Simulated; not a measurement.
**AcSe (PbO-type structure)**

Computed with an electronic-structure code (plane waves, PAW, 600 eV cutoff): PBE, scalar-relativistic, no spin polarisation, 6×6×6 k-mesh, Gaussian smearing of 0.05 eV. The datasets are the program's generated set soft_2.

```yaml
crystal:
  lattice:
    - [5.30402, 0.00000, 0.00000]
    - [0.00000, 5.30402, 0.00000]
    - [0.00000, 0.00000, 6.66475]
  atoms:
    - { symbol: Ac, position: [0.50000, 0.00000, 0.22444] }
    - { symbol: Ac, position: [0.00000, 0.50000, 0.77556] }
    - { symbol: Se, position: [0.00000, 0.00000, 0.00000] }
    - { symbol: Se, position: [0.50000, 0.50000, 0.00000] }
```

This is a trial structure made by placing the elements on a prototype's sites, so it needn't be the stable form.

The geometry was relaxed with PBE and stays fixed; the gap of the first row includes a band path, the others are on their meshes. A negative pressure means that the level wants a smaller cell.

```json
{"level": "PBE", "k-mesh": "6×6×6", "gap (eV)": "metal", "P (GPa)": "0.0", "f electrons (Löwdin)": "0.38", "rough cost (core-min)": "–"}
{"level": "LDA", "k-mesh": "6×6×6", "gap (eV)": "metal", "P (GPa)": "-2.3", "f electrons (Löwdin)": "0.38", "rough cost (core-min)": "2"}
```

Problem. And under PBEsol (6×6×6): gap, pressure?

Solution. Gap zero (metallic), pressure -1.5 GPa; cost about 120 core-seconds.

**Why the levels differ.**

The pressures rise from LDA over PBEsol to PBE. The gradient terms favour an uneven density and so weaken the binding; PBEsol's are smaller than PBE's, and LDA has none.

No row holds spin–orbit coupling, which matters for elements this heavy.

Pressures are a third of the stress tensor's trace; costs are rough, on shared cores (Arm Neoverse N1).
